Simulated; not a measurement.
## La2S3: 139La NMR of the central transition

Cell: an entry of the Crystallography Open Database (COD), its atoms then relaxed with r2SCAN in this cell.

Space group Pnma (No. 62); a = 7.6600, b = 4.2200, c = 15.9500 Å.

| site | Wyckoff | site symmetry | x | y | z |
| --- | --- | --- | --- | --- | --- |
| La1 | 4c | .m. | 0.1477 | 0.2500 | 0.2049 |
| La5 | 4c | .m. | 0.7639 | 0.2500 | 0.5441 |
| S9 | 4c | .m. | 0.0138 | 0.2500 | 0.3908 |
| S13 | 4c | .m. | 0.1463 | 0.2500 | 0.7802 |
| S17 | 4c | .m. | 0.3708 | 0.2500 | 0.5668 |

One atom of each set is listed.

All values are calculated (DFT, r2SCAN, plane waves and PAW, scalar-relativistic, 500 eV cutoff, Γ-centred 4×7×2 k-points, Fermi–Dirac smearing 0.02 eV), not measured.

139La has I = 7/2 and Q = 206.0 mb (Pyykkö 2018); at 35.2 T its Larmor frequency is ν₀ = 213.4 MHz (from the bare nuclear moment; shielding lowers the observed one by a per cent or two). Only the quadrupole interaction is simulated: positions count from each site's isotropic chemical shift, and shift anisotropy, dipolar and J coupling are left out.

Simulated pattern of one La site (static powder, Gaussian broadening 2 kHz):

(offset (kHz), height): (-37.50, 0), (-34.97, 16), (-32.44, 44), (-29.91, 48), (-27.38, 51), (-24.85, 55), (-22.32, 59), (-19.78, 66), (-17.25, 76), (-14.72, 100), (-12.19, 93), (-9.66, 76), (-7.13, 71), (-4.60, 68), (-2.07, 67), (0.46, 64), (2.99, 57), (5.52, 65), (8.05, 90), (10.58, 91), (13.12, 52), (15.65, 43), (18.18, 15), (20.71, 0)

Question: Which |C_Q| and η does the pattern imply?

Answer: The pattern spans 52.4 kHz before broadening and its centre of gravity is at -7.71 kHz, which fixes P_Q; the places of the horns and steps fix η. That gives P_Q = 25.4 MHz, |C_Q| = 24.7 MHz and η = 0.43, the values that the calculation gives site La5 (7 S at 2.90–3.11 Å). The other sites have |C_Q| = 37.7 MHz. The sign of C_Q can't be read from the pattern.

Without spin–orbit coupling (the program notes it for La) the gradients can shift by some per cent, and by up to a factor of two, as the program warns.

Cost: the run behind this (20 atoms in its input) needed 89 s of wall time on 4 threads of AMD EPYC 9R45 (Zen 5). The command was `dft run input.yaml --threads 4 --pin off --max-ram 8192MiB --backend cpu --events-out ev --progress --plain --runs-dir out`. The host was shared with other jobs. The program was a development build.
